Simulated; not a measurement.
Starting cell, Si (space group Cmcm):

```
Si
1.0
    1.90036    -5.31985     0.00000
    1.90036     5.31985     0.00000
    0.00000     0.00000    12.57001
Si
12
Cartesian
  1.90036  -2.73488   5.59358
  1.90036   2.73488   6.97643
  1.90036   2.73488  11.87858
  1.90036  -2.73488   0.69143
  1.90036   0.75815   8.26127
  1.90036  -0.75815   4.30874
  1.90036  -0.75815   1.97627
  1.90036   0.75815  10.59374
  1.90036  -5.01255   5.14448
  1.90036   5.01255   7.42553
  1.90036   5.01255  11.42948
  1.90036  -5.01255   1.14053
```

A phonon eigenvector at Γ is frozen into this cell: atom i moves by Q times the vector below, so Q is the largest atomic displacement, in Å. The cell is held.

```csv
atom,x,y,z
Si1,0.046,0.000,0.000
Si2,-0.046,0.000,0.000
Si3,0.046,0.000,0.000
Si4,-0.046,0.000,0.000
Si5,-1.000,0.000,0.000
Si6,1.000,0.000,0.000
Si7,-1.000,0.000,0.000
Si8,1.000,0.000,0.000
Si9,0.961,0.000,0.000
Si10,-0.961,0.000,0.000
Si11,0.961,0.000,0.000
Si12,-0.961,0.000,0.000
```

These are LDA (plane waves to 420 eV, PAW, scalar-relativistic) values and carry that method's errors. k mesh 8×8×2 (Γ-centred), Fermi-Dirac smearing 0.05 eV. The energy includes the smearing's −TS. Si was relaxed with its symmetry unable to fall. This structure of Si comes from the Materials Project and wasn't matched to a measured cell, so whether it has been observed is unchecked; the measured ambient cells at hand have space group No. 227. The zero of ΔE is the undisplaced structure.

```
Q (Å)   ΔE (meV/cell)
------  -------------
-0.180          175.6
-0.120           73.9
-0.060           17.7
0.000             0.0
0.060            17.7
0.120            73.9
0.180           175.6
```

Q: Which DFPT wavenumber at Γ belongs to this mode?
A. 458 cm⁻¹
B. 110 cm⁻¹
C. 475 cm⁻¹
D. 185 cm⁻¹

A: B, 110 cm⁻¹. The curvature of the scan gives 110 cm⁻¹

(For displaced atoms, the force is minus the slope of the energy, and its curvature is a force constant, which sets phonon frequencies.)
